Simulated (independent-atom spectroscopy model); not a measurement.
# X-ray reflectivity of WSe₂ / W / Ag / C / Si

Simulated: specular X-ray reflectivity by Parratt recursion with Névot-Croce roughness and Henke factors; no beam divergence or background; θ is the grazing angle of incidence, not 2θ. Photon energy 17479.3 eV; layers from the top.

```
layer  density (g/cm³)  thickness (nm)  roughness of its top (nm)
 WSe₂             8.52            3.23                       0.38
    W            17.63            3.51                       0.46
   Ag             9.82            19.4                       0.75
    C             1.91            53.2                       0.99
   Si             2.33       substrate                       0.15
```

(θ (°), log₁₀ R): (0.060, -0.02), (0.070, -0.03), (0.080, -0.03), (0.090, -0.03), (0.100, -0.04), (0.110, -0.04), (0.120, -0.05), (0.130, -0.06), (0.140, -0.06), (0.150, -0.07), (0.160, -0.08), (0.170, -0.09), (0.180, -0.11), (0.190, -0.14), (0.200, -0.22), (0.210, -0.44), (0.220, -0.39), (0.230, -0.39), (0.240, -0.54), (0.250, -0.77), (0.260, -0.97), (0.270, -0.92), (0.280, -0.91), (0.290, -0.99), (0.300, -1.17), (0.310, -1.51), (0.320, -1.83), (0.330, -2.05), (0.340, -1.95), (0.350, -1.91), (0.360, -1.96), (0.370, -2.01), (0.380, -2.17), (0.390, -2.38), (0.400, -2.54), (0.410, -2.82), (0.420, -2.75), (0.430, -2.54), (0.440, -2.39), (0.450, -2.25), (0.460, -2.27), (0.470, -2.34), (0.480, -2.44), (0.490, -2.64), (0.500, -2.67), (0.510, -2.67), (0.520, -2.60), (0.530, -2.54), (0.540, -2.62), (0.550, -2.68)

The reflectivity stays below one half from 0.21° on. Away from its ends the grid shows 5 minima deeper than 0.02 in log₁₀ R, and log₁₀ R is -2.7 at 0.55°. Above the critical angle this step would barely resolve the fastest fringes.
